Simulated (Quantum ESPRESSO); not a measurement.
## K$_{2}$TiF$_{6}$: field gradients at the nuclei

```
CELL_PARAMETERS angstrom
      5.68506     0.00000     0.00000
     -2.84253     4.92341     0.00000
      0.00000     0.00000     4.59016
ATOMIC_POSITIONS crystal
  K  0.33333 0.66667 0.69779
  K  0.66667 0.33333 0.30221
  Ti 0.00000 0.00000 0.00000
  F  0.31684 0.15842 0.77230
  F  0.68316 0.84158 0.22770
  F  0.84158 0.15842 0.77230
  F  0.15842 0.84158 0.22770
  F  0.84158 0.68316 0.77230
  F  0.15842 0.31684 0.22770
```
The cell comes from the Materials Project (a computed structure). It is K2TiF6 in P-3m1; whether this form has been observed was not checked. Stability against distortions was not tested. Forces on the atoms reach 0.12 eV/Å at this level. The run has no spin polarisation.

Convention: |Vzz| is the largest principal value, η_Q = (Vxx − Vyy)/Vzz, |C_Q| = |eQVzz/h|. Cores are frozen. Against all-electron runs on small test molecules, this scheme's |Vzz| missed by +10 % on K, −6 to +4 % (−29 % in KF) on F. Ti had no test against all-electron runs.

Quadrupole moments taken as inputs (sizes, barn, from the tables of PySCF and pymatgen): ³⁹K 0.0585, ⁴⁷Ti 0.302.

Problem. What do the calculations give at each independent site (field gradients by a PBE PAW density (pw.x of a modified build of Quantum ESPRESSO, JTH datasets) with the all-electron reconstruction of Petrilli and co-workers, 22.5 Ha, k-mesh 5×5×5 through Γ)?

Solution. 
```tsv
site	site symmetry	Vzz (a.u.)	η_Q	∣C_Q∣ (MHz)
K (atoms 1, 2)	3m	-0.022	0.00	0.30 (³⁹K)
Ti (atom 3)	-3m	0.145	0.00	10.3 (⁴⁷Ti)
F (atoms 4, 5, 6, 7, 8, 9)	m	0.440	0.26	–
```
